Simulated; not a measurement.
CdPS3: vacancy hop by nudged elastic band

Input:

```yaml
crystal:
  lattice:
    - [3.086218, 5.345484, 0.0]
    - [-6.172436, 10.690968, 0.0]
    - [-3.086218, 1.781825, 6.442847]
  atoms:
    - { symbol: Cd, position: [0.32509523, 0.17382404, 0.98953358] }
    - { symbol: Cd, position: [0.67803334, 0.32566486, 0.01277176] }
    - { symbol: P, position: [0.06107033, 0.44183047, 0.17016073] }
    - { symbol: P, position: [0.94783988, 0.05490719, 0.83293031] }
    - { symbol: S, position: [0.76735886, 0.06857042, 0.26203818] }
    - { symbol: S, position: [0.39770106, 0.4194661, 0.26006447] }
    - { symbol: S, position: [0.22935234, 0.43578852, 0.7374247] }
    - { symbol: S, position: [0.90487889, 0.24529656, 0.7441013] }
    - { symbol: S, position: [0.60514404, 0.08378782, 0.73746998] }
    - { symbol: Cd, position: [0.32129242, 0.67396509, 0.98137979] }
    - { symbol: Cd, position: [0.67142719, 0.82682605, 0.01454799] }
    - { symbol: P, position: [0.05749867, 0.94446739, 0.1687207] }
    - { symbol: P, position: [0.93620958, 0.56382241, 0.82331659] }
    - { symbol: S, position: [0.76441489, 0.56682176, 0.26107221] }
    - { symbol: S, position: [0.09735177, 0.75301909, 0.26127757] }
    - { symbol: S, position: [0.39773075, 0.91635348, 0.26293146] }
    - { symbol: S, position: [0.22566331, 0.93414187, 0.7380878] }
    - { symbol: S, position: [0.91281658, 0.74070965, 0.7428549] }
    - { symbol: S, position: [0.6084782, 0.58062849, 0.74462115] }
kpoints:
  mp_grid: { grid: [3, 2, 2] }
magnetization:
  spin_polarized: false
scf:
  occupations: { method: fermi_dirac, width: 0.1 }
hamiltonian:
  pseudopotentials: { kind: paw }
  xc: pbe
basis:
  ecutwfc: 420
neb:
  images: 5
  relax_end_points: true
  climbing: true
  f_tol: 0.05
  max_iterations: 40
  order_check: false
  final_atoms:
    - { symbol: Cd, position: [0.32509523, 0.17382404, 0.98953358] }
    - { symbol: Cd, position: [0.67803334, 0.32566486, 0.01277176] }
    - { symbol: P, position: [0.06107033, 0.44183047, 0.17016073] }
    - { symbol: P, position: [0.94783988, 0.05490719, 0.83293031] }
    - { symbol: S, position: [0.76735886, 0.06857042, 0.26203818] }
    - { symbol: S, position: [0.39770106, 0.4194661, 0.26006447] }
    - { symbol: S, position: [0.09724982, 0.25353255, 1.25939555] }
    - { symbol: S, position: [0.90487889, 0.24529656, 0.7441013] }
    - { symbol: S, position: [0.60514404, 0.08378782, 0.73746998] }
    - { symbol: Cd, position: [0.32129242, 0.67396509, 0.98137979] }
    - { symbol: Cd, position: [0.67142719, 0.82682605, 0.01454799] }
    - { symbol: P, position: [0.05749867, 0.94446739, 0.1687207] }
    - { symbol: P, position: [0.93620958, 0.56382241, 0.82331659] }
    - { symbol: S, position: [0.76441489, 0.56682176, 0.26107221] }
    - { symbol: S, position: [0.09735177, 0.75301909, 0.26127757] }
    - { symbol: S, position: [0.39773075, 0.91635348, 0.26293146] }
    - { symbol: S, position: [0.22566331, 0.93414187, 0.7380878] }
    - { symbol: S, position: [0.91281658, 0.74070965, 0.7428549] }
    - { symbol: S, position: [0.6084782, 0.58062849, 0.74462115] }
```

The command:

```bash
dft run input.yaml --threads 4 --pin off --max-ram 8192MiB --backend cpu --events-out ev --progress --plain --runs-dir out
```

Origin of the cell: a database entry, scaled a little.

The cell is 1×2×1 cells of CdPS3 with one S taken out; atom 7 (S) hops into the empty site, 3.88 Å away before the end points are relaxed. All atoms were shaken by about 0.02 Å first.

Output (shortened):

```
Warning: neb: disabling space-group detection — the band's intermediate images generally break the endpoint symmetry, so no spatial operation reduces the k-mesh or symmetrises the density, ex […]
Pseudopotentials: kind: paw
Pseudopotential: Cd, paw, valence charge 20, recommended cutoff 420 eV (normal), Cd.paw
Pseudopotential: P, paw, valence charge 5, recommended cutoff 420 eV (normal), P.paw
Pseudopotential: S, paw, valence charge 6, recommended cutoff 420 eV (normal), S.paw
Functional definition: PBE
  exchange = pbe_x(kappa = kappa, mu = beta*pi^2/3)
  correlation = pbe_c(beta = beta)
parallel-image band execution: 2 concurrent image workers
NEB image 0
Crystal: 19 atoms, lattice volume = 425.159 Å³
Basis set: ecut = 420 eV, 8309 PW (Γ), exchange–correlation on 90×180×100 points (8 copies of the dense FFT grid, shifted against one another)
[… 9 lines left out …]
Initial density: superposition of atomic densities (neutral atoms: chi_scale 0, normalization atom), corrected by the library's trained network
Functional: x = pbe(κ = 0.804, μ = 0.219515), c = pbe(β = 0.066725)
SCF iter   1: F=—  HF=-45969.679137 eV  Δρ=2.01e-3  dr2=2.82e-2
SCF iter   2: F=—  HF=-45969.672236 eV  Δρ=1.15e-3  dr2=8.73e-3
SCF iter   3: F=—  HF=-45969.671718 eV  Δρ=5.10e-4  dr2=1.41e-3
[… 2 lines left out …]
SCF iter   6: F=—  HF=-45969.672101 eV  Δρ=1.66e-5  dr2=2.85e-6
SCF iter   7: F=—  HF=-45969.672102 eV  Δρ=5.89e-6  dr2=3.09e-7
SCF iter   8: F=-45969.672102 eV  HF=-45969.672102 eV  Δρ=2.27e-6  dr2=5.41e-8
NEB iter   1: max|band force component| = 1.068e1 eV/Å  barrier→ = 7.1729 eV  barrier← = 7.1614 eV  Δτ_max = 0.2000 Å  (67 SCF iters)
NEB iter   2: max|band force component| = 3.420e0 eV/Å  barrier→ = 4.9038 eV  barrier← = 4.8924 eV  Δτ_max = 0.1997 Å  (51 SCF iters)
NEB iter   3: max|band force component| = 1.500e0 eV/Å  barrier→ = 3.9722 eV  barrier← = 3.9608 eV  Δτ_max = 0.1529 Å  (45 SCF iters)
NEB iter   4: max|band force component| = 1.045e0 eV/Å  barrier→ = 3.5676 eV  barrier← = 3.5562 eV  Δτ_max = 0.1850 Å  (43 SCF iters)
NEB iter   5: max|band force component| = 7.915e-1 eV/Å  barrier→ = 3.2135 eV  barrier← = 3.2021 eV  Δτ_max = 0.1938 Å  (41 SCF iters)
NEB iter   6: max|band force component| = 5.997e-1 eV/Å  barrier→ = 2.7891 eV  barrier← = 2.7777 eV  Δτ_max = 0.2000 Å  (40 SCF iters)
NEB iter   7: max|band force component| = 1.030e0 eV/Å  barrier→ = 2.4430 eV  barrier← = 2.4315 eV  Δτ_max = 0.0995 Å  (43 SCF iters)
NEB iter   8: max|band force component| = 9.904e-1 eV/Å  barrier→ = 2.4498 eV  barrier← = 2.4384 eV  Δτ_max = 0.0996 Å  (40 SCF iters)
NEB iter   9: max|band force component| = 1.835e0 eV/Å  barrier→ = 2.3222 eV  barrier← = 2.3108 eV  CI = image 4  Δτ_max = 0.2000 Å  (39 SCF iters)
NEB iter  10: max|band force component| = 1.172e0 eV/Å  barrier→ = 2.5828 eV  barrier← = 2.5714 eV  CI = image 4  Δτ_max = 0.1935 Å  (39 SCF iters)
NEB iter  11: max|band force component| = 6.560e-1 eV/Å  barrier→ = 2.9420 eV  barrier← = 2.9305 eV  CI = image 4  Δτ_max = 0.1878 Å  (45 SCF iters)
NEB iter  12: max|band force component| = 4.177e-1 eV/Å  barrier→ = 2.8089 eV  barrier← = 2.7975 eV  CI = image 4  Δτ_max = 0.1038 Å  (40 SCF iters)
NEB iter  13: max|band force component| = 2.253e-1 eV/Å  barrier→ = 2.7505 eV  barrier← = 2.7391 eV  CI = image 4  Δτ_max = 0.0859 Å  (38 SCF iters)
NEB iter  14: max|band force component| = 1.645e-1 eV/Å  barrier→ = 2.7312 eV  barrier← = 2.7198 eV  CI = image 4  Δτ_max = 0.1484 Å  (37 SCF iters)
NEB iter  15: max|band force component| = 1.643e-1 eV/Å  barrier→ = 2.7175 eV  barrier← = 2.7061 eV  CI = image 4  Δτ_max = 0.0797 Å  (39 SCF iters)
NEB iter  16: max|band force component| = 1.250e-1 eV/Å  barrier→ = 2.7066 eV  barrier← = 2.6952 eV  CI = image 4  Δτ_max = 0.1471 Å  (36 SCF iters)
NEB iter  17: max|band force component| = 9.000e-2 eV/Å  barrier→ = 2.6994 eV  barrier← = 2.6880 eV  CI = image 4  Δτ_max = 0.0578 Å  (39 SCF iters)
NEB iter  18: max|band force component| = 6.142e-2 eV/Å  barrier→ = 2.6964 eV  barrier← = 2.6850 eV  CI = image 4  Δτ_max = 0.0320 Å  (36 SCF iters)
NEB iter  19: max|band force component| = 3.514e-2 eV/Å  barrier→ = 2.6957 eV  barrier← = 2.6843 eV  CI = image 4  Δτ_max = 0.0000 Å  (33 SCF iters)
--- NEB band (7 images, 19 band iterations, 791 SCF iterations, 109 more in tests of the images' electronic states and relaxations of end points) ---
  forward barrier  = 2.695695 eV
  backward barrier = 2.684265 eV
  lagrangian_above_aufbau_ev (what the smearing adds, to first order; not taken off the barriers): saddle image -0.027263 eV, end points -0.000004 and -0.000003 eV
  climbing image's point = of an order that was not read
  energies are F+E_penalty+E_count in eV, relative to image 0
  image     s (Å)  Δ vs image 0  max|band force component| (eV/Å)
      0    0.0000      0.000000                                 —
      1    1.1370      0.203533                          3.514e-2
      2    2.2742      0.993139                          2.389e-2
      3    3.4113      1.721510                          2.712e-2
  *   4    4.5484      2.695695                          3.331e-2
      5    5.8082      0.441536                          3.367e-2
      6    7.0680      0.011430                                 —
```

The converged band:

| image | path over all atoms (Å) | ΔF (eV) | S x | y | z (Å) |
| --- | --- | --- | --- | --- | --- |
| 0 | 0.00 | 0.000 | -4.26 | 7.09 | 4.72 |
| 1 | 1.14 | 0.204 | -4.21 | 7.16 | 5.08 |
| 2 | 2.27 | 0.993 | -4.22 | 6.91 | 5.84 |
| 3 | 3.41 | 1.722 | -4.39 | 6.33 | 6.68 |
| 4 | 4.55 | 2.696 | -4.55 | 5.68 | 7.39 |
| 5 | 5.81 | 0.442 | -4.90 | 5.65 | 8.10 |
| 6 | 7.07 | 0.011 | -5.09 | 5.55 | 8.17 |

Highest image (4), forces in eV/Å:

```xyz
19
Lattice="3.086 5.345 0.000 -6.172 10.691 0.000 -3.086 1.782 6.443" Properties=species:S:1:pos:R:3:forces:R:3 pbc="T T T" image=4
Cd   -2.825    5.202    5.689    0.006   -0.001    0.004
Cd   -0.081    7.356    0.706    0.007    0.001   -0.001
P    -3.483    5.434    1.604    0.008   -0.003   -0.022
P     0.129    7.164    5.047    0.003   -0.022    0.012
S     1.129    5.271    1.374   -0.004   -0.007    0.006
S    -2.435    7.218    1.935   -0.008    0.000    0.000
S    -4.551    5.681    7.386   -0.006   -0.007    0.002
S    -0.942    8.708    4.320    0.000    0.002   -0.010
S    -0.675    5.373    4.401    0.010    0.015    0.000
Cd   -6.293   10.732    6.508   -0.003    0.008   -0.002
Cd   -2.953   12.486   -0.180   -0.011   -0.002   -0.001
P    -6.172   10.817    0.873    0.005    0.013   -0.021
P    -3.121   12.293    5.904   -0.014    0.003    0.032
S    -2.409   11.047    1.937   -0.001    0.006   -0.003
S    -5.311    9.121    1.591   -0.006   -0.008    0.009
S    -5.266   12.537    1.427   -0.005   -0.003    0.008
S    -7.145   12.462    4.576    0.005   -0.004   -0.007
S    -3.797   13.905    4.790    0.006    0.004   -0.003
S    -4.071   10.615    5.142    0.007    0.004   -0.002
```

Barrier of this path: 2.70 eV forwards, 2.68 eV backwards, after 19 band iterations.

Caveats: the k mesh is coarse if the cell is a metal; a small cell with a neutral vacancy and no spin, whose shape can make like sites unlike; the cell is held at a rescaled volume, and strain moves barriers; the hop was drawn among near neighbours and need not be the easiest path; few images and a loose tolerance, and neither the top nor the ends were tested for their order.

The run took 13 min on 4 threads of Intel(R) Xeon(R) Platinum 8488C (Sapphire Rapids), with other jobs on the host, peak memory 2.2 GiB, from the program's own first density.
